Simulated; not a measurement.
AlAs (zinc blende)

```
CELL_PARAMETERS angstrom
      0.00000     2.83826     2.83826
      2.83826     0.00000     2.83826
      2.83826     2.83826     0.00000
ATOMIC_POSITIONS crystal
  As 0.75000 0.75000 0.75000
  Al 0.00000 0.00000 0.00000
```

The relaxed cell is deformed in two ways at once: its volume V is scaled, and at that volume it is stretched along z (the c axis of the conventional cell) so that c/a changes. Fractional atomic positions are held.

Level of theory: r2SCAN (plane waves to 500 eV, PAW, scalar-relativistic). k mesh 10×10×10 (Γ-centred), Fermi-Dirac smearing 0.05 eV. E stands for the smeared free energy. AlAs was relaxed with its symmetry unable to fall. The PAW data are the program's earlier set.

Changes of ΔE (meV/atom) from the point V/V₀ = 1.000, (c/a)/(c/a)₀ = 1.000 when one coordinate moves alone (two changes are said to add if the coupling is within 5 % of the smaller one, nearly so within 20 %):

| point | change |
|---|---|
| V/V₀ = 1.000, (c/a)/(c/a)₀ = 0.880 | 39.79 |
| V/V₀ = 1.000, (c/a)/(c/a)₀ = 0.920 | 18.02 |
| V/V₀ = 1.000, (c/a)/(c/a)₀ = 0.960 | 4.59 |
| V/V₀ = 0.960, (c/a)/(c/a)₀ = 1.000 | 9.30 |
| V/V₀ = 0.973, (c/a)/(c/a)₀ = 1.000 | 4.03 |
| V/V₀ = 0.987, (c/a)/(c/a)₀ = 1.000 | 0.98 |
| V/V₀ = 1.013, (c/a)/(c/a)₀ = 1.000 | 0.94 |
| V/V₀ = 1.027, (c/a)/(c/a)₀ = 1.000 | 3.69 |
| V/V₀ = 1.040, (c/a)/(c/a)₀ = 1.000 | 8.11 |
| V/V₀ = 1.000, (c/a)/(c/a)₀ = 1.040 | 4.74 |
| V/V₀ = 1.000, (c/a)/(c/a)₀ = 1.080 | 19.19 |
| V/V₀ = 1.000, (c/a)/(c/a)₀ = 1.120 | 43.64 |

Task: Do the two effects add at V/V₀ = 0.973, (c/a)/(c/a)₀ = 1.080? Give the computed change.

Result: The sum of the single changes is 4.03 + (19.19) = 23.22; the calculation gives 22.61, so the coupling contributes -0.61 (under 20 % of the smaller single change, nearly additive).

Task: What is the change at V/V₀ = 1.040, (c/a)/(c/a)₀ = 0.960, where both move, and how far is it from the sum?

Result: The sum of the single changes is 8.11 + (4.59) = 12.70; the calculation gives 12.94, so the coupling contributes 0.24 (under 20 % of the smaller single change, nearly additive).

(A scan under strain: stresses follow from slopes of the energy per volume, elastic moduli from its curvatures.)
